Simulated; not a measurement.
Ag:
```yaml
crystal:
  lattice:
    - [2.78915, 0.00000, 0.00000]
    - [-1.39457, 2.41547, 0.00000]
    - [0.00000, 0.00000, 26.00000]
  atoms:
    - { symbol: Ag, position: [0.00000, 0.00000, 0.50000] }
```
The layer is periodic in x and y and isolated along z.

Relaxed with PBE. Special points in fractions of this cell's reciprocal vectors: Γ (0.000, 0.000, 0.000); M (0.500, 0.000, 0.000); K (0.333, 0.333, 0.000).

Question: List the band energies nearest the Fermi level at these points for plane-wave PAW PBE with spin–orbit coupling.

Answer: In eV from the Fermi level; about four levels below and three above (degenerate sets whole), none deeper than 8.9 eV; … stands for higher levels left out; points with the same levels are listed once.

| k | below | above |
|---|---|---|
| Γ | -2.52 -2.52 -2.34 -2.34 | 1.25 1.25 4.60 4.60 |
| M | -2.64 -2.64 -1.79 -1.79 | 2.30 2.30 … |
| K | -3.51 -3.51 -2.75 -2.75 | … |

Space group P6/mmm (flat triangular-type). The layer was typed in or built on a layer type; whether it exists free-standing was not checked. It is flat by the symmetry kept. The PBE relaxation kept the symmetry of its start; its stability against distortions is not shown here. The run is not spin-polarised.

Potentials: the later of the program's two PAW sets.
